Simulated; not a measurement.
Si in space group Ia-3 (No. 206; Si on 16c) at seven volumes, PBEsol in a plane-wave PAW code, atoms relaxed at each in a fixed cubic cell. One row is withheld.

```csv
V (Å³/atom),P (GPa)
16.376,?
16.916,6.28
17.456,2.98
17.995,0.01
18.535,-2.53
19.075,-4.67
19.615,-6.47
```

Q: Fit the shown pressures and predict the withheld one.

A: P = (3/2)B₀(x^(7/2) − x^(5/2))[1 + (3/4)(B′ − 4)(x − 1)] with x = (V₀/V)^(2/3). Least squares on the six rows gives V₀ = 17.997 Å³/atom, B₀ = 89.9 GPa, B′ = 4.05. At V = 16.376, x = 1.0649 and P = 10.28 GPa. The run itself gave 10.28 GPa.

The workflow started from an entry of the Crystallography Open Database (COD), which files this formula under 3 space groups. It is not the phase usual at ambient conditions (space group No. 227). The PBEsol relaxation kept the symmetry of its start; of distortions, only those at the zone centre were tested.

Potentials: the later of the program's two PAW sets.
